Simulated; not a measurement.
NaCuO₂:
```
NaCuO2
1.0
    3.24281     1.36815     0.00000
   -3.24281     1.36815     0.00000
   -3.09440     0.00000     5.20813
Na Cu O
1 1 2
Direct
  0.00000   0.00000   0.50000
  0.00000   0.00000   0.00000
  0.57463   0.42537   0.22880
  0.42537   0.57463   0.77120
```

Tensor components refer to the Cartesian frame of this cell.

Question: Give the high-frequency dielectric tensor and the Born effective charge tensors of the independent atoms from DFPT, the unnamed program at the PBEsol level (PAW).

Answer: 
ε∞:
```
 3.11   0.00  -0.12
 0.00   9.10   0.00
-0.12   0.00   4.73
```
Z* of atom 1 (Na), rows: field, columns: displacement, in e:
```
 1.07   0.00  -0.10
 0.00   0.99   0.00
-0.13   0.00   1.52
```
Z* of atom 2 (Cu), rows: field, columns: displacement, in e:
```
 0.71   0.00  -0.02
 0.00   4.22   0.00
-0.26   0.00   0.60
```
Z* of atom 3 (O), rows: field, columns: displacement, in e:
```
-0.89   0.00   0.06
 0.00  -2.60   0.00
 0.20   0.00  -1.06
```

Static charges for comparison (Bader): Na1 +0.86, Cu2 +1.16, O3 -1.01 e. Born charges measure polarisation by displacement and can exceed these by far.

Space group C2/m. The first step of the workflow began from a Materials Project structure, measured or hypothetical; the Crystallography Open Database files this formula in space group No. 12, but the cells were not matched. Its standing as an ambient phase is unchecked. The PBEsol relaxation kept the symmetry of its start; whether a distortion lowers the energy is not shown. The run is not spin-polarised. No Hubbard U is applied.

Potentials: the later of the program's two PAW sets.
